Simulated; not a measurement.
CuCl:
Space group F-43m (No. 216); a = b = c = 5.357 Å, α = β = γ = 90.00°

```csv
atom,site,symmetry,x,y,z
Cu,4b,-43m,0.5000,0.5000,0.5000
Cl,4d,-43m,0.7500,0.7500,0.7500
```
(The calculation used a cell of 2 atoms; values per cell refer to that cell.)

Relaxed with r²SCAN.

Decompose the optical modes at the zone centre into irreducible representations, and say which are infrared and Raman allowed.

Point group -43m: Γ_opt = T2. Infrared: T2. Raman: T2.

Assign frequencies (DFPT, r²SCAN in a plane-wave PAW code; without the LO–TO term).

T2 156 cm⁻¹.

Symmetry was held in the r²SCAN relaxation; phonons on a q-mesh show no instability. No spin polarisation was allowed.

Potentials: the later of the program's two PAW sets.
